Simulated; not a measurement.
The relaxed structure here is a generated cell of Sr: the first start was made by placing the elements on the sites of a structure type, and the end was not matched to a known phase here, so it may be hypothetical. Known forms of Sr include space group No. 225.

A relaxed structure of Sr. Calculation: PBEsol (plane waves to 420 eV, PAW, scalar-relativistic).

```cif
data_Sr8
_chemical_formula_sum 'Sr8'
_space_group_name_H-M_alt 'P 1'
_space_group_IT_number 1
_cell_length_a 7.48651
_cell_length_b 7.48651
_cell_length_c 7.48651
_cell_angle_alpha 90.000
_cell_angle_beta 90.000
_cell_angle_gamma 90.000
loop_
_space_group_symop_operation_xyz
  'x, y, z'
loop_
_atom_site_label
_atom_site_type_symbol
_atom_site_fract_x
_atom_site_fract_y
_atom_site_fract_z
_atom_site_occupancy
Sr1 Sr 0.25000 0.00000 0.50000 1
Sr2 Sr 0.75000 0.00000 0.50000 1
Sr3 Sr 0.00000 0.50000 0.25000 1
Sr4 Sr 0.00000 0.50000 0.75000 1
Sr5 Sr 0.50000 0.25000 0.00000 1
Sr6 Sr 0.50000 0.75000 0.00000 1
Sr7 Sr 0.00000 0.00000 0.00000 1
Sr8 Sr 0.50000 0.50000 0.50000 1
```

Q: Determine the symmetry and give the standard cell with its independent sites.

A: Space group Pm-3n (No. 223); a = 7.487 Å, b = 7.487 Å, c = 7.487 Å, α = 90.00°, β = 90.00°, γ = 90.00°

```
atom  site  symmetry       x       y       z
----  ----  --------  ------  ------  ------
Sr      6c     -4m.2  0.0000  0.5000  0.2500
Sr      2a      m-3.  0.0000  0.0000  0.0000
```

Q: Give the shortest distance between atoms.

A: Sr–Sr 3.743 Å.

```yaml
volume_per_atom: 52.45 Å³
band_gap: zero (metallic)
Density of states at the Fermi level: about 0.80 states/eV/atom (0.05 eV Fermi–Dirac broadening, 6×6×6 k-mesh)
```

No spin polarisation in the result.

The run could not lose the symmetry of its start; a randomly shaken copy of 8 atoms returns to this structure.

All atoms sit on sites fixed by symmetry, so only the cell could relax.
